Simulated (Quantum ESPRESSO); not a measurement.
## Band energies of BiSb monolayer

```
CELL_PARAMETERS angstrom
      4.16635     0.00000     0.00000
     -2.08318     3.60817     0.00000
      0.00000     0.00000    14.60000
ATOMIC_POSITIONS crystal
  Sb 0.33333 0.66667 0.05723
  Bi 0.00000 0.00000 0.94277
```

PBE (pw.x of Quantum ESPRESSO, ONCV potentials, without SOC); path ΓMKΓ; energies in eV from the valence-band maximum.

```
k (1/Å)  point  band 11  band 12  band 13  band 14  band 15  band 16  band 17  band 18
-------  -----  -------  -------  -------  -------  -------  -------  -------  -------
0.00         Γ   -12.21    -7.26    -0.81     0.00     0.00     1.04     2.73     2.73
0.11             -12.17    -7.26    -0.79    -0.53    -0.10     1.48     2.60     2.82
0.33             -11.87    -7.33    -2.08    -0.72    -0.65     1.37     3.06     3.24
0.54             -11.33    -7.67    -3.03    -1.21    -0.99     1.04     2.99     3.44
0.76             -10.75    -8.23    -3.21    -1.57    -1.53     1.37     2.40     3.43
0.87         M   -10.64    -8.35    -3.19    -1.68    -1.57     1.48     2.26     3.42
1.12             -10.50    -8.42    -3.25    -2.19    -1.68     1.89     2.71     3.04
1.37         K   -10.29    -8.55    -3.53    -2.08    -1.93     1.35     3.31     3.33
1.56             -10.51    -8.36    -3.28    -2.49    -1.49     1.63     2.75     3.57
1.65             -10.75    -8.14    -2.98    -2.69    -1.22     1.92     2.43     3.59
1.83             -11.31    -7.66    -2.75    -2.14    -0.80     1.95     2.51     3.49
2.01             -11.79    -7.36    -2.19    -1.14    -0.67     1.91     2.51     3.47
2.20             -12.11    -7.27    -1.06    -0.76    -0.30     1.83     2.42     3.01
2.38         Γ   -12.21    -7.26    -0.81     0.00     0.00     1.04     2.73     2.73
```

The PBE gap is 1.04 eV and nearly direct: the edges lie at Γ and 63 % of the way from Γ to M, the smallest direct gap within 0.02 eV of it. Another conduction extremum on the path lies within 0.02 eV, too close to call.

Spin-orbit coupling is left out; with 6p states at a band edge it can lower the gap by many tenths of an eV, most of a small gap.

Geometry relaxed with PBEsol.

This is a model layer cut from the bulk structure; whether it is stable on its own was not checked.
